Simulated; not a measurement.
Given:

YNbN3:
```yaml
crystal:
  lattice:
    - [4.01081, 0.00000, 0.00000]
    - [0.00000, 4.01081, 0.00000]
    - [0.00000, 0.00000, 4.01081]
  atoms:
    - { symbol: Y, position: [0.00000, 0.00000, 0.00000] }
    - { symbol: Nb, position: [0.50000, 0.50000, 0.50000] }
    - { symbol: N, position: [0.50000, 0.50000, 0.00000] }
    - { symbol: N, position: [0.50000, 0.00000, 0.50000] }
    - { symbol: N, position: [0.00000, 0.50000, 0.50000] }
```

This is the PBEsol-relaxed structure.

Problem. All from PBEsol (plane waves, PAW), unless another level is named. Estimate the electronic character.

Solution. metallic (no gap).

Problem. Predict the formation energy from the elements (no fitted shifts).

Solution. -79 kJ/mol-atom.

Problem. Predict the density of states at the Fermi level.

Solution. 0.53 states/eV per atom (mean over ±0.08 eV).

Problem. Give the gap with spin–orbit coupling.

Solution. none (metallic).

Space group Pm-3m (cubic perovskite). The start of the workflow was typed in or built on a structure type; neither database checked (COD, Materials Project) lists it. Its standing as an ambient phase is unchecked. The cell was relaxed with PBEsol under the symmetry of its start. At this level the phase is dynamically unstable (imaginary phonons). The workflow began spin-polarised and lost its moments. The references are the lowest solids computed at this level, not always the standard phases (solids in place of the gases). Scalar-relativistic: spin–orbit coupling is off unless named, which matters more the heavier the elements.

Potentials: the later of the program's two PAW sets.
